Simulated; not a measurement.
Ba2ZnN2 (space group I4/mmm)

```
CELL_PARAMETERS angstrom
     -2.08711     2.08711     6.45391
      2.08711    -2.08711     6.45391
      2.08711     2.08711    -6.45391
ATOMIC_POSITIONS crystal
  Ba 0.65560 0.65560 0.00000
  Ba 0.34440 0.34440 0.00000
  Zn 0.00000 0.00000 0.00000
  N  0.85913 0.85913 0.00000
  N  0.14087 0.14087 0.00000
```

The volume is varied about the relaxed value V₀ at fixed cell shape. The atoms relax within the cell's symmetry.

Calculation: r2SCAN (plane waves to 500 eV, PAW, scalar-relativistic). k mesh 11×11×11 (Γ-centred), Fermi-Dirac smearing 0.05 eV. Energies are smeared free energies. Stress and pressure are positive under compression. With the shape held, the modulus is that of even scaling; a crystal free to change shape is softer. Ba2ZnN2 was relaxed with its symmetry unable to fall. ΔE is measured from the relaxed starting cell.

```csv
V (Å³/atom),ΔE (meV/atom)
20.242,50.3
20.616,33.9
20.991,21.0
21.366,11.5
21.741,withheld
22.116,1.2
22.491,0.0
22.866,1.1
23.240,4.4
23.615,9.7
23.990,16.7
24.365,25.4
24.740,35.6
```

Fit a third-order Birch-Murnaghan form (E₀, V₀, B₀, B₀′ free) to the given rows and predict ΔE at V = 21.741.

Least squares on the 12 given rows: ΔE = E₀ + (9V₀B₀/16)·y²·[2 + (B₀′ − 4)y], y = (V₀/V)^(2/3) − 1, with V₀ = 22.490 Å³/atom, B₀ = 59.80 GPa (160.2 GPa = 1 eV/Å³; the term in eV is multiplied by 1000), B₀′ = 4.18, E₀ = 0.01 meV/atom; root-mean-square residual 0.03 meV/atom. At 21.741 the fit gives 4.9 meV/atom; the calculation gives 4.9 meV/atom, the same to the digits shown. For the pressure the fit gives 2.17 GPa against the computed 2.18 GPa.

(Under strain, the slope of the energy per volume gives the stress and its curvature an elastic modulus.)
